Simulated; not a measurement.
Input:

Input:
```yaml
crystal:
  lattice:
    - [1.6001, -4.86542, 0.0]
    - [1.6001, 4.86542, 0.0]
    - [0.0, 0.0, 4.01592]
  atoms:
    - { symbol: Ag, position: [0.639, 0.361, 0.25] }
    - { symbol: W, position: [0.918, 0.082, 0.25] }
    - { symbol: Ag, position: [0.361, 0.639, 0.75] }
    - { symbol: W, position: [0.082, 0.918, 0.75] }
kpoints:
  mp_grid: { grid: [11, 11, 8] }
basis: { xc_grid: 2 }
hamiltonian:
  xc: pbe
  pseudopotentials: { kind: paw }
scf:
  occupations: { method: gaussian, width: 0.1 }
relax:
  f_tol: 0.02
  max_steps: 150
  cell: {}
output: { eigenvalues: true }
```

Output (shortened):

```
Pseudopotential: Ag, paw, valence charge 19
Pseudopotential: W, paw, valence charge 14
Functional definition: PBE
Crystal: 4 atoms, lattice volume = 62.529 Å³
Basis set: ecut = 420 eV, 1249 PW (Γ), exchange–correlation on 72×72×54 points (8 copies of the dense FFT grid, shifted against one another)
Bands: 40, of which v1, the nominal top of the filled ones, is band 33 counted from 1 (32 counted from 0)
Symmetry: 8 space group operations
Space group: Cmcm (ITA 63), of the structure as read, at distance tolerance 4.0e-5 Å
k-points: 180 of 968
SCF 1 converged in 6 iterations: F = -35944.805255 eV  dr2 = 9.60e-8
relax step   1: F+E_penalty+E_count = -35944.80525455 eV  Δ(F+E_penalty+E_count) = +0.000e0 eV  max|allowed force component| = 2.229e0 eV/Å  Δτ_max = 0.0000 Å  P = +35.507 GPa  Ω = 62.529 Å³  (6 SCF iters, dr2 threshold 1.00e-7 eV, accepted)
Crystal: 4 atoms, lattice volume = 70.533 Å³
Basis set: ecut = 420 eV, 1367 PW (Γ), exchange–correlation on 72×72×54 points (8 copies of the dense FFT grid, shifted against one another)
SCF 2 converged in 7 iterations: F = -35946.057780 eV  dr2 = 8.87e-8
relax step   2: F+E_penalty+E_count = -35946.05777970 eV  Δ(F+E_penalty+E_count) = -1.253e0 eV  max|allowed force component| = 1.160e0 eV/Å  Δτ_max = 0.0950 Å  P = +3.706 GPa  Ω = 70.533 Å³  energy of the carried Pulay correction = -3.953e-3 eV  (7 SCF iters, …
Crystal: 4 atoms, lattice volume = 71.330 Å³
Basis set: ecut = 420 eV, 1395 PW (Γ), exchange–correlation on 72×72×54 points (8 copies of the dense FFT grid, shifted against one another)
SCF 3 converged in 7 iterations: F = -35946.784242 eV  dr2 = 5.18e-8
relax step   3: F+E_penalty+E_count = -35946.78424174 eV  Δ(F+E_penalty+E_count) = -7.265e-1 eV  max|allowed force component| = 5.746e-1 eV/Å  Δτ_max = 0.1596 Å  P = -2.158 GPa  Ω = 71.330 Å³  energy of the carried Pulay correction = -4.321e-3 eV  (7 SCF …
Crystal: 4 atoms, lattice volume = 70.396 Å³
Basis set: ecut = 420 eV, 1363 PW (Γ), exchange–correlation on 72×72×54 points (8 copies of the dense FFT grid, shifted against one another)
SCF 4 converged in 6 iterations: F = -35947.298818 eV  dr2 = 2.80e-7
relax step   4: F+E_penalty+E_count = -35947.29881765 eV  Δ(F+E_penalty+E_count) = -5.146e-1 eV  max|allowed force component| = 3.339e-1 eV/Å  Δτ_max = 0.0842 Å  P = -3.353 GPa  Ω = 70.396 Å³  energy of the carried Pulay correction = -3.890e-3 eV  (6 SCF …
Crystal: 4 atoms, lattice volume = 68.429 Å³
Basis set: ecut = 420 eV, 1337 PW (Γ), exchange–correlation on 72×72×54 points (8 copies of the dense FFT grid, shifted against one another)
SCF 5 converged in 6 iterations: F = -35947.685690 eV  dr2 = 1.84e-7
relax step   5: F+E_penalty+E_count = -35947.68568983 eV  Δ(F+E_penalty+E_count) = -3.869e-1 eV  max|allowed force component| = 3.125e-1 eV/Å  Δτ_max = 0.0550 Å  P = -0.799 GPa  Ω = 68.429 Å³  energy of the carried Pulay correction = -2.961e-3 eV  (6 SCF …
Crystal: 4 atoms, lattice volume = 66.780 Å³
SCF 6 converged in 6 iterations: F = -35947.805586 eV  dr2 = 1.19e-7
relax step   6: F+E_penalty+E_count = -35947.80558552 eV  Δ(F+E_penalty+E_count) = -1.199e-1 eV  max|allowed force component| = 9.630e-2 eV/Å  Δτ_max = 0.0571 Å  P = +3.491 GPa  Ω = 66.780 Å³  energy of the carried Pulay correction = -2.160e-3 eV  (6 SCF …
Crystal: 4 atoms, lattice volume = 69.970 Å³
Basis set: ecut = 420 eV, 1373 PW (Γ), exchange–correlation on 72×72×54 points (8 copies of the dense FFT grid, shifted against one another)
SCF 7 converged in 6 iterations: F = -35947.780436 eV  dr2 = 2.64e-7
relax step   7: F+E_penalty+E_count = -35947.78043570 eV  Δ(F+E_penalty+E_count) = +2.515e-2 eV  max|allowed force component| = 1.540e-1 eV/Å  Δτ_max = 0.0134 Å  P = -4.872 GPa  Ω = 69.970 Å³  energy of the carried Pulay correction = -3.691e-3 eV  (6 SCF …
Crystal: 4 atoms, lattice volume = 67.986 Å³
Basis set: ecut = 420 eV, 1345 PW (Γ), exchange–correlation on 72×72×54 points (8 copies of the dense FFT grid, shifted against one another)
SCF 8 converged in 9 iterations: F = -35947.822131 eV  dr2 = 4.19e-12
relax step   8: F+E_penalty+E_count = -35947.82213097 eV  Δ(F+E_penalty+E_count) = -1.655e-2 eV  max|allowed force component| = 1.034e-2 eV/Å  Δτ_max = 0.0068 Å  P = +0.147 GPa  Ω = 67.986 Å³  energy of the carried Pulay correction = -2.748e-3 eV  (9 SCF iters, accepted)
Crystal: 4 atoms, lattice volume = 68.051 Å³
SCF 9 converged in 6 iterations: F = -35947.822239 eV  dr2 = 5.91e-11
relax step   9: F+E_penalty+E_count = -35947.82223886 eV  Δ(F+E_penalty+E_count) = -1.079e-4 eV  max|allowed force component| = 3.790e-3 eV/Å  Δτ_max = 0.0016 Å  P = +0.002 GPa  Ω = 68.051 Å³  energy of the carried Pulay correction = -2.779e-3 eV  (6 SCF …
Crystal: 4 atoms, lattice volume = 68.052 Å³
SCF 10 converged in 6 iterations: F = -35947.822242 eV  dr2 = 1.17e-11
relax step  10: F+E_penalty+E_count = -35947.82224198 eV  Δ(F+E_penalty+E_count) = -3.118e-6 eV  max|allowed force component| = 3.986e-3 eV/Å  Δτ_max = 0.0006 Å  P = +0.003 GPa  Ω = 68.052 Å³  energy of the carried Pulay correction = -2.780e-3 eV  (6 SCF …
Crystal: 4 atoms, lattice volume = 68.052 Å³
Basis set: ecut = 420 eV, 1345 PW (Γ), exchange–correlation on 80×80×64 points (8 copies of the dense FFT grid, shifted against one another)
SCF 11 converged in 6 iterations: F = -35947.837271 eV  dr2 = 3.19e-11
relax step  11: F+E_penalty+E_count = -35947.83727086 eV  Δ(F+E_penalty+E_count) = -1.503e-2 eV  max|allowed force component| = 2.390e-3 eV/Å  Δτ_max = 0.0000 Å  P = +0.471 GPa  Ω = 68.052 Å³  stress off target by 8.31e-1 GPa  SCF on the basis re-selected at …
Crystal: 4 atoms, lattice volume = 68.241 Å³
SCF 12 converged in 6 iterations: F = -35947.837904 eV  dr2 = 3.14e-9
relax step  12: F+E_penalty+E_count = -35947.83790405 eV  Δ(F+E_penalty+E_count) = -6.332e-4 eV  max|allowed force component| = 9.851e-3 eV/Å  Δτ_max = 0.0013 Å  P = +0.037 GPa  Ω = 68.241 Å³  energy of the carried Pulay correction = -7.684e-5 eV  (6 SCF …
Crystal: 4 atoms, lattice volume = 68.262 Å³
SCF 13 converged in 6 iterations: F = -35947.837914 eV  dr2 = 9.93e-11
relax step  13: F+E_penalty+E_count = -35947.83791387 eV  Δ(F+E_penalty+E_count) = -9.816e-6 eV  max|allowed force component| = 2.895e-3 eV/Å  Δτ_max = 0.0008 Å  P = -0.003 GPa  Ω = 68.262 Å³  energy of the carried Pulay correction = -8.515e-5 eV  (6 SCF …
Crystal: 4 atoms, lattice volume = 68.262 Å³
SCF 14 converged in 8 iterations: F = -35947.838000 eV  dr2 = 2.88e-16
relax step  14: F+E_penalty+E_count = -35947.83799987 eV  Δ(F+E_penalty+E_count) = -8.601e-5 eV  max|allowed force component| = 2.891e-3 eV/Å  Δτ_max = 0.0000 Å  P = -0.004 GPa  Ω = 68.262 Å³  stress off target by 7.62e-3 GPa  SCF on the basis re-selected at …
SCF converged after 8 iterations
Stability not checked: this state was not tested for a lower state beside it, because too few of the mixer's solves of this state at the end of the SCF gave a …
Free energy (F): -35947.838000 eV
Harris-Foulkes:  -35947.838000 eV  (|F-HF|=7.28e-12)
Internal energy: -35947.821613 eV  (E = F + TS)
E sigma→0 (E₀):  -35947.829806 eV
Entropy (-TS):   -0.016387 eV (-4.097 meV/atom)
Fermi energy:    19.147810 eV
--- Per-component energies (eV) ---
  E_band       = -667.331878
  E_kinetic    = 1949.124418
  E_local      = -5943.967457  (includes V_loc(G=0)·N_el)
  E_nonlocal   = 161.581805
  E_hartree    = 2589.589871
  E_xc         = -901.866669
  E_vxc        = -945.291054  (∫ρ·V_xc dr)
  E_paw        = -24926.218095  (= ΣΔE_a)
  E_vpaw       = -1067.959828  (= ΣTr[D̂ρ^β])
  E_aug_tail   = 0.000498  (compensation charges beyond the density's cutoff)
  E_ewald      = -8876.065983
  E_smearing   = -0.016387  (= −TS)
  E_closure    = 0.000000  (closes the sum)
  Σ components = -35947.838000   (vs F -35947.838000, Δ=0.00e0)
--- Forces (eV/Å), atoms counted from 1 ---
  atom   1  Ag     0.00000000     0.00046703     0.00000000
  atom   2  W      0.00000000    -0.00289061     0.00000000
  atom   3  Ag     0.00000000    -0.00046703     0.00000000
  atom   4  W      0.00000000     0.00289061     0.00000000
  max |Σ_I F_I| component: 0.00e0 eV/Å
--- Stress (GPa, compression-positive) ---
       -0.002216       0.000000       0.000000
        0.000000      -0.007625       0.000000
        0.000000       0.000000      -0.000882
  P = ⅓ Tr σ = -0.0036 GPa (-0.036 kbar)
--- Band table (eV; the first three rows and the last of 180) ---
  k-point 0: bands = ["-73.2968", "-73.2907", "-54.7878", "-54.6775", "-36.7990", "-36.7821", "-36.7574", "-36.7027", "-36.6614", "-36.6470", "-19.4336", "-19.1699", "-18.9519", "-18.6068", "-18.4747", "-18.4293", "10.5692", "12.5768", "12.8805", "13.1154", …
  k-point 1: bands = ["-73.2966", "-73.2909", "-54.7836", "-54.6817", "-36.7991", "-36.7848", "-36.7532", "-36.7041", "-36.6608", "-36.6475", "-19.4298", "-19.1840", "-18.9259", "-18.6018", "-18.4797", "-18.4453", "10.7237", "12.6021", "12.8595", "13.0508", …
  k-point 2: bands = ["-73.2959", "-73.2916", "-54.7718", "-54.6938", "-36.7990", "-36.7898", "-36.7442", "-36.7083", "-36.6592", "-36.6491", "-19.4145", "-19.2227", "-18.8561", "-18.5876", "-18.4942", "-18.4920", "11.1664", "12.6389", "12.7965", "12.8707", …
  k-point 179: bands = ["-73.2937", "-73.2937", "-54.7329", "-54.7329", "-36.7965", "-36.7965", "-36.7238", "-36.7238", "-36.6542", "-36.6542", "-19.3366", "-19.3366", "-18.6586", "-18.6586", "-18.5410", "-18.5410", "12.6887", "12.6887", "13.0639", "13.0639", …
--- Relaxed structure (12 steps of the walk, 11 accepted, 2 SCFs on fresh bases) ---
  F+E_penalty+E_count = -35947.83799987 eV   max|allowed force component| = 2.891e-3 eV/Å   (the final SCF, on the basis selected at the relaxed cell)
  cell:  # Å, volume = 68.2621 Å³
    - [1.3608801303130935, -5.553366081795704, 0.0]
    - [1.3608801303130935, 5.553366081795704, 0.0]
    - [0.0, 0.0, 4.516202085333155]
  atoms:
    - { symbol: Ag, position: [0.6846238220914133, 0.31537617790858674, 0.25] }
    - { symbol: W, position: [0.9419048076591398, 0.05809519234086047, 0.25] }
    - { symbol: Ag, position: [0.31537617790858674, 0.6846238220914133, 0.75] }
    - { symbol: W, position: [0.05809519234086047, 0.9419048076591398, 0.75] }
```

Cost: roughly 4 core-minutes on shared cores.

The start of the workflow was typed in or built on a structure type; neither database checked (COD, Materials Project) lists it. Its standing as an ambient phase is unchecked. Symmetry was held in the PBE relaxation; whether a distortion lowers the energy is not shown. The run is not spin-polarised. Its formation energy is positive at this level, so the cell may be metastable or incomplete. Scalar-relativistic: spin–orbit coupling is off unless named, which matters more the heavier the elements.

Potentials: the later of the program's two PAW sets.

The program is a plane-wave DFT code.
